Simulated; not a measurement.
SnTe:
Space group R3m, hexagonal axes (No. 160); a = 4.4093 Å, b = 4.4093 Å, c = 10.8077 Å, α = 90.00°, β = 90.00°, γ = 120.00°

```
atom  site  symmetry       x       y       z
----  ----  --------  ------  ------  ------
Sn      3a        3m  0.0000  0.0000  0.7520
Te      3a        3m  0.0000  0.0000  0.2480
```
(The calculation used a cell of 2 atoms; values per cell refer to that cell.)

Relaxed with LDA.

### Question
Tabulate the density of states in LDA in a plane-wave PAW code.

### Answer
States/eV per cell of 2 atoms, in 0.25 eV bins, energy from the Fermi level. Projections are on Löwdin-orthogonalised atomic valence shells. The Γ-centred 17×17×17 mesh misses the L point, where the band edges of SnTe lie, so the gap around the Fermi level comes out too wide here and shouldn't be read as the band gap.

```tsv
E (eV)	total	Te 5p	Sn 5p	Sn 5s
-7.85	1.67	0.47	0.03	1.11
-7.60	1.47	0.37	0.03	0.99
-7.35	1.04	0.24	0.02	0.67
-7.10	0.83	0.18	0.02	0.52
-6.85	0.61	0.12	0.01	0.38
-6.60	0.29	0.07	0.00	0.17
-6.35	0.20	0.04	0.00	0.11
-6.10	0.14	0.03	0.00	0.08
-5.85	0.11	0.02	0.00	0.06
-5.60	0.26	0.11	0.08	0.05
-5.35	0.44	0.21	0.17	0.04
-5.10	0.59	0.30	0.24	0.04
-4.85	0.71	0.38	0.29	0.03
-4.60	0.82	0.46	0.33	0.03
-4.35	0.98	0.55	0.38	0.03
-4.10	1.16	0.67	0.43	0.04
-3.85	1.53	0.92	0.54	0.04
-3.60	1.61	0.98	0.54	0.05
-3.35	1.58	0.98	0.51	0.05
-3.10	1.57	1.00	0.48	0.06
-2.85	1.57	1.02	0.44	0.07
-2.60	1.60	1.06	0.42	0.08
-2.35	1.59	1.09	0.37	0.08
-2.10	1.62	1.16	0.32	0.09
-1.85	1.34	0.96	0.23	0.11
-1.60	0.77	0.42	0.19	0.13
-1.35	0.91	0.50	0.21	0.16
-1.10	1.47	0.88	0.26	0.27
-0.85	1.18	0.70	0.20	0.24
-0.60	0.68	0.35	0.14	0.15
-0.35	0.18	0.09	0.04	0.04
-0.10	0.00	0.00	0.00	0.00
0.15	0.10	0.01	0.06	0.00
0.40	0.57	0.04	0.44	0.01
0.65	1.58	0.12	1.26	0.02
0.90	1.68	0.19	1.29	0.02
1.15	1.32	0.22	0.94	0.03
1.40	1.17	0.24	0.78	0.03
1.65	1.12	0.26	0.72	0.03
1.90	1.10	0.28	0.68	0.04
2.15	1.16	0.30	0.66	0.04
2.40	1.35	0.32	0.66	0.03
2.65	1.69	0.37	0.71	0.03
2.90	1.43	0.37	0.69	0.03
3.15	1.54	0.40	0.74	0.03
3.40	2.03	0.50	0.89	0.02
3.65	1.34	0.37	0.58	0.02
3.90	1.37	0.36	0.58	0.02
4.15	1.48	0.35	0.57	0.01
4.40	1.64	0.37	0.59	0.01
4.65	1.68	0.35	0.56	0.01
```

The cell lies within 0.15 Å of space group Fm-3m (rock salt), so the lower symmetry may be a remainder of the relaxation. Symmetry was held in the LDA relaxation; of distortions, only those at the zone centre were tested. Spin–orbit coupling is left out wherever it is not named.

Potentials: the later of the program's two PAW sets.
